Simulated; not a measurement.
SiO2:
```
CELL_PARAMETERS angstrom
      2.62441     0.00000     0.00000
     -1.31220     2.27280     0.00000
      0.00000     0.00000    11.65250
ATOMIC_POSITIONS crystal
  Si 0.33333 0.66667 0.25000
  Si 0.66667 0.33333 0.75000
  O  0.33333 0.66667 0.65668
  O  0.66667 0.33333 0.15668
  O  0.66667 0.33333 0.34332
  O  0.33333 0.66667 0.84332
```

Relaxed with PBE.

### Question
Which orbitals make up the states near the band edges in PBE (plane waves, PAW)?

### Answer
Top 1 eV of the valence band: O 2p 98 %. Bottom 1 eV of the conduction band: O 2p 29 %, Si 3s 27 %, Si 3p 18 %, O 2s 14 %, outside the projected shells 11 %. Projections are on Löwdin-orthogonalised atomic valence shells; empty p or d shells of many metals are not among them.

### Question
Tabulate the density of states.

### Answer
States/eV per cell of 6 atoms, in 0.25 eV bins, energy from the valence-band maximum.

| E (eV) | total | O 2p | Si 3p | Si 3s |
|---|---|---|---|---|
| -7.85 | 0.84 | 0.43 | 0.09 | 0.20 |
| -7.60 | 0.70 | 0.36 | 0.07 | 0.16 |
| -7.35 | 0.72 | 0.36 | 0.09 | 0.15 |
| -7.10 | 0.80 | 0.41 | 0.11 | 0.15 |
| -6.85 | 0.89 | 0.45 | 0.12 | 0.16 |
| -6.60 | 1.29 | 0.68 | 0.12 | 0.20 |
| -6.35 | 3.15 | 1.74 | 0.14 | 0.37 |
| -6.10 | 0.44 | 0.27 | 0.12 | 0.05 |
| -5.85 | 1.12 | 0.81 | 0.25 | 0.04 |
| -5.60 | 2.29 | 1.74 | 0.46 | 0.03 |
| -5.35 | 2.29 | 1.70 | 0.46 | 0.05 |
| -5.10 | 5.09 | 3.89 | 0.83 | 0.09 |
| -4.85 | 5.77 | 4.52 | 0.55 | 0.12 |
| -4.60 | 4.45 | 3.37 | 0.42 | 0.10 |
| -4.35 | 4.38 | 3.40 | 0.37 | 0.07 |
| -4.10 | 5.08 | 3.98 | 0.50 | 0.06 |
| -3.85 | 2.58 | 2.09 | 0.33 | 0.05 |
| -3.60 | 3.22 | 2.63 | 0.45 | 0.05 |
| -3.35 | 2.87 | 2.40 | 0.35 | 0.04 |
| -3.10 | 2.53 | 2.17 | 0.25 | 0.03 |
| -2.85 | 2.44 | 2.14 | 0.19 | 0.02 |
| -2.60 | 2.44 | 2.18 | 0.15 | 0.01 |
| -2.35 | 2.60 | 2.38 | 0.12 | 0.01 |
| -2.10 | 2.64 | 2.47 | 0.07 | 0.00 |
| -1.85 | 2.89 | 2.77 | 0.03 | 0.00 |
| -1.60 | 2.40 | 2.32 | 0.02 | 0.00 |
| -1.35 | 2.07 | 2.01 | 0.01 | 0.00 |
| -1.10 | 2.36 | 2.30 | 0.01 | 0.00 |
| -0.85 | 3.53 | 3.46 | 0.00 | 0.00 |
| -0.60 | 2.82 | 2.77 | 0.00 | 0.00 |
| -0.35 | 3.79 | 3.72 | 0.00 | 0.00 |
| -0.10 | 6.77 | 6.66 | 0.00 | 0.00 |
| 0.15 | 0.00 | 0.00 | 0.00 | 0.00 |
| 0.40 | 0.00 | 0.00 | 0.00 | 0.00 |
| 0.65 | 0.00 | 0.00 | 0.00 | 0.00 |
| 0.90 | 0.00 | 0.00 | 0.00 | 0.00 |
| 1.15 | 0.00 | 0.00 | 0.00 | 0.00 |
| 1.40 | 0.00 | 0.00 | 0.00 | 0.00 |
| 1.65 | 0.00 | 0.00 | 0.00 | 0.00 |
| 1.90 | 0.00 | 0.00 | 0.00 | 0.00 |
| 2.15 | 0.00 | 0.00 | 0.00 | 0.00 |
| 2.40 | 0.00 | 0.00 | 0.00 | 0.00 |
| 2.65 | 0.00 | 0.00 | 0.00 | 0.00 |
| 2.90 | 0.00 | 0.00 | 0.00 | 0.00 |
| 3.15 | 0.00 | 0.00 | 0.00 | 0.00 |
| 3.40 | 0.10 | 0.03 | 0.00 | 0.05 |
| 3.65 | 0.22 | 0.07 | 0.01 | 0.09 |
| 3.90 | 0.26 | 0.09 | 0.02 | 0.10 |
| 4.15 | 1.12 | 0.30 | 0.37 | 0.12 |
| 4.40 | 1.54 | 0.44 | 0.52 | 0.13 |
| 4.65 | 2.03 | 0.65 | 0.67 | 0.17 |
| 4.90 | 3.25 | 1.14 | 1.02 | 0.29 |
| 5.15 | 3.57 | 1.40 | 1.16 | 0.25 |
| 5.40 | 3.90 | 1.68 | 1.44 | 0.15 |
| 5.65 | 0.01 | 0.00 | 0.00 | 0.00 |
| 5.90 | 0.00 | 0.00 | 0.00 | 0.00 |
| 6.15 | 0.00 | 0.00 | 0.00 | 0.00 |
| 6.40 | 0.00 | 0.00 | 0.00 | 0.00 |
| 6.65 | 0.66 | 0.23 | 0.01 | 0.38 |
| 6.90 | 1.48 | 0.49 | 0.04 | 0.84 |
| 7.15 | 1.62 | 0.52 | 0.08 | 0.91 |
| 7.40 | 1.92 | 0.61 | 0.13 | 1.05 |
| 7.65 | 3.44 | 1.16 | 0.23 | 1.86 |
| 7.90 | 2.14 | 0.62 | 0.28 | 1.10 |

Space group P6_3/mmc. The cell is a constructed one: a structure type filled with these elements; the Crystallography Open Database files this formula in space group No. 194, but the cells were not matched. It is not the phase usual at ambient conditions (space group No. 92, 152, 154). The PBE relaxation kept the symmetry of its start; its stability against distortions is not shown here. The volume moved by 58 % from the start of the relaxation. A crystal of weakly bound layers computed without a dispersion correction: the cell and the soft elastic constants depend strongly on that.

Potentials: the later of the program's two PAW sets.
